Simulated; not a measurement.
MnF2:
```
CELL_PARAMETERS angstrom
      3.44159    -3.44159     0.00000
      3.44159     3.44159     0.00000
      0.00000     0.00000     3.29395
ATOMIC_POSITIONS crystal
  Mn 0.50000 0.50000 0.50000
  Mn 0.00000 0.00000 0.00000
  F  0.30386 0.30386 0.00000
  F  0.69614 0.69614 0.00000
  F  0.19614 0.80386 0.50000
  F  0.80386 0.19614 0.50000
```
The run started spin-polarised and ended antiferromagnetic, with opposite moments on the two Mn atoms.

Relaxed with r²SCAN.

Problem. Which orbitals make up the states near the band edges in r²SCAN in a plane-wave PAW code?

Solution. Top 1 eV of the valence band: Mn 3d 79 %, F 2p 19 %. Bottom 1 eV of the conduction band: Mn 3d 56 %, Mn 4s 33 %, F 2s 6 %. Projections are on Löwdin-orthogonalised atomic valence shells; empty p or d shells of many metals are not among them.

Problem. Tabulate the density of states.

Solution. States/eV per cell of 6 atoms, in 0.25 eV bins, energy from the valence-band maximum.

| E (eV) | total | F 2p | Mn 3d | Mn 4s |
|---|---|---|---|---|
| -7.55 | 0.00 | 0.00 | 0.00 | 0.00 |
| -7.30 | 0.51 | 0.42 | 0.04 | 0.05 |
| -7.05 | 2.54 | 2.11 | 0.22 | 0.19 |
| -6.80 | 5.85 | 5.03 | 0.36 | 0.40 |
| -6.55 | 5.45 | 4.67 | 0.48 | 0.24 |
| -6.30 | 7.81 | 6.83 | 0.78 | 0.12 |
| -6.05 | 7.36 | 6.07 | 1.13 | 0.11 |
| -5.80 | 8.93 | 7.60 | 1.15 | 0.10 |
| -5.55 | 9.66 | 8.73 | 0.74 | 0.09 |
| -5.30 | 12.68 | 11.76 | 0.74 | 0.05 |
| -5.05 | 7.33 | 6.87 | 0.36 | 0.02 |
| -4.80 | 5.09 | 4.75 | 0.29 | 0.02 |
| -4.55 | 9.81 | 9.35 | 0.41 | 0.01 |
| -4.30 | 10.72 | 10.49 | 0.18 | 0.00 |
| -4.05 | 2.16 | 2.15 | 0.01 | 0.00 |
| -3.80 | 0.09 | 0.09 | 0.00 | 0.00 |
| -3.55 | 0.00 | 0.00 | 0.00 | 0.00 |
| -3.30 | 0.00 | 0.00 | 0.00 | 0.00 |
| -3.05 | 0.00 | 0.00 | 0.00 | 0.00 |
| -2.80 | 0.00 | 0.00 | 0.00 | 0.00 |
| -2.55 | 0.00 | 0.00 | 0.00 | 0.00 |
| -2.30 | 0.00 | 0.00 | 0.00 | 0.00 |
| -2.05 | 0.00 | 0.00 | 0.00 | 0.00 |
| -1.80 | 0.00 | 0.00 | 0.00 | 0.00 |
| -1.55 | 11.14 | 0.64 | 10.43 | 0.04 |
| -1.30 | 12.86 | 1.27 | 11.52 | 0.02 |
| -1.05 | 0.01 | 0.00 | 0.01 | 0.00 |
| -0.80 | 0.00 | 0.00 | 0.00 | 0.00 |
| -0.55 | 3.62 | 0.52 | 2.98 | 0.01 |
| -0.30 | 5.32 | 0.96 | 4.21 | 0.02 |
| -0.05 | 7.07 | 1.54 | 5.40 | 0.01 |
| 0.20 | 0.00 | 0.00 | 0.00 | 0.00 |
| 0.45 | 0.00 | 0.00 | 0.00 | 0.00 |
| 0.70 | 0.00 | 0.00 | 0.00 | 0.00 |
| 0.95 | 0.00 | 0.00 | 0.00 | 0.00 |
| 1.20 | 0.00 | 0.00 | 0.00 | 0.00 |
| 1.45 | 0.00 | 0.00 | 0.00 | 0.00 |
| 1.70 | 0.00 | 0.00 | 0.00 | 0.00 |
| 1.95 | 0.00 | 0.00 | 0.00 | 0.00 |
| 2.20 | 0.00 | 0.00 | 0.00 | 0.00 |
| 2.45 | 0.00 | 0.00 | 0.00 | 0.00 |
| 2.70 | 0.00 | 0.00 | 0.00 | 0.00 |
| 2.95 | 0.00 | 0.00 | 0.00 | 0.00 |
| 3.20 | 0.08 | 0.00 | 0.00 | 0.06 |
| 3.45 | 0.16 | 0.01 | 0.01 | 0.12 |
| 3.70 | 0.34 | 0.01 | 0.10 | 0.19 |
| 3.95 | 2.37 | 0.06 | 1.97 | 0.25 |
| 4.20 | 9.29 | 0.29 | 8.53 | 0.28 |
| 4.45 | 13.11 | 0.35 | 12.21 | 0.36 |
| 4.70 | 1.50 | 0.06 | 0.73 | 0.57 |
| 4.95 | 2.09 | 0.09 | 1.28 | 0.56 |
| 5.20 | 3.27 | 0.15 | 2.84 | 0.15 |
| 5.45 | 7.63 | 0.59 | 6.57 | 0.23 |
| 5.70 | 2.81 | 0.26 | 2.19 | 0.27 |
| 5.95 | 0.82 | 0.09 | 0.34 | 0.32 |
| 6.20 | 0.84 | 0.09 | 0.21 | 0.43 |
| 6.45 | 0.87 | 0.09 | 0.14 | 0.48 |
| 6.70 | 0.94 | 0.09 | 0.11 | 0.53 |
| 6.95 | 1.02 | 0.09 | 0.08 | 0.58 |
| 7.20 | 1.19 | 0.10 | 0.06 | 0.65 |
| 7.45 | 1.14 | 0.09 | 0.04 | 0.60 |
| 7.70 | 1.14 | 0.08 | 0.03 | 0.55 |

Space group P4_2/mnm (rutile). The r²SCAN relaxation kept the symmetry of its start, as lowered by the spin order. Magnetic state: antiferromagnetic, chosen from 5 collinear starts compared on coarse meshes (ties went to the first, and starts can fall back to one state), not a proven ground state. Other orbital occupations within this spin state were not tried. No Hubbard U is applied.

Potentials: the later of the program's two PAW sets.
